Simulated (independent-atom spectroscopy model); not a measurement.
Calculated for a thin film: kinematic factor at the mean atomic weight, Rutherford cross section in the laboratory frame with L'Ecuyer screening, area = atoms × cross section. Energy loss, isotope splitting and nuclear resonances are left out, resolution is ideal, and atoms about as light as the ion give no peak. Conditions: 2 MeV ⁴He ions, scattering angle 170°.

Question: Which composition gives this spectrum?

```
energy (keV)  relative intensity
        1105                 2.6
        1810               100.0
```

In this model the signal per atom, relative to the largest, is 0.0388 for the peak at 1105, 1.00 for the peak at 1810.

A. TbAl
B. TbAl₄
C. TbAl₃
D. Tb₃Al₂

Answer: D. Assignments: 1105 Al, 1810 Tb. Intensity over signal per atom gives Al 2.6/0.0388 ≈ 67, Tb 100.0/1.00 ≈ 100, in the ratio 2 : 3.
